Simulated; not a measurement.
# Is this Al5Ni2Pt3 stable against decomposition?

Theory: DFT PBE, scalar-relativistic, plane waves, PAW. Settings: cutoff 420 eV, Γ-centred meshes spaced at most about 0.3 Å⁻¹, and about 0.25 Å⁻¹ or finer for metals (2π included), Gaussian smearing. No spin polarisation.

Formation energies are uncorrected and refer to the elements' standard structures at the same level.

Temperature and zero-point effects are left out. These runs have no spin–orbit coupling, which can matter for Pt.

The competitors are the elements and 21 reference phases of this chemical system (from databases or known types, among them Al21Pt8, Al2Ni3, Al2NiPt, Al2Pt, Al3Ni, Al3Ni2, Al3Ni2Pt, Al3Ni5), relaxed at the same level; other known phases may be missing.

The candidate was reached from: Ni/Pt ordered on a cell of AlNi.

Space group P4/mmm (No. 123). a = 2.977 Å, b = 2.977 Å, c = 15.477 Å, α = 90.00°, β = 90.00°, γ = 90.00°
| atom | site | symmetry | x | y | z |
| --- | --- | --- | --- | --- | --- |
| Al | 2g | 4mm | 0.0000 | 0.0000 | 0.6807 |
| Al | 2g | 4mm | 0.0000 | 0.0000 | 0.8929 |
| Al | 1b | 4/mmm | 0.0000 | 0.0000 | 0.5000 |
| Ni | 2h | 4mm | 0.5000 | 0.5000 | 0.4092 |
| Pt | 2h | 4mm | 0.5000 | 0.5000 | 0.7862 |
| Pt | 1c | 4/mmm | 0.5000 | 0.5000 | 0.0000 |

Q: Into what would it decompose?

A: Its formation energy is -0.805 eV/atom. The lowest competing mixture at this composition is this:

```json
{"phase": "AlNi", "space group": "P4/mmm (No. 123)", "source": "Materials Project", "share of atoms": "0.4000", "ΔE_f (eV/atom)": "-0.653"}
{"phase": "AlPt", "space group": "P2_13 (No. 198)", "source": "Materials Project", "share of atoms": "0.6000", "ΔE_f (eV/atom)": "-1.033"}
```

The mixture lies at -0.881 eV/atom, and the candidate lies 76 meV/atom above it. The candidate matches no cell in the subsets of the Crystallography Open Database and the Materials Project at hand. It is metastable at best. Whether it is a true minimum wasn't tested by phonons.
